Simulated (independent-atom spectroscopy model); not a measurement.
## Ion backscattering of AlAs₃S₅Cl₄

Material: AlAs₃S₅Cl₄, density 2.35 g/cm³ (from a DFT-relaxed cell). Calculated for a thin film: kinematic factor at the mean atomic weight, Rutherford cross section in the laboratory frame with L'Ecuyer screening, area = atoms × cross section. Energy loss, isotope splitting and nuclear resonances are left out, resolution is ideal, and atoms about as light as the ion give no peak.

Conditions: 2.3 MeV ⁴He ions, scattering angle 170°.

| energy (keV) | assignment | relative intensity | kinematic factor | cross section (b/sr) |
| --- | --- | --- | --- | --- |
| 1271 | Al | 5.0 | 0.5525 | 0.161 |
| 1398 | S | 38.3 | 0.6076 | 0.246 |
| 1466 | Cl | 34.8 | 0.6375 | 0.280 |
| 1860 | As | 100.0 | 0.8087 | 1.07 |
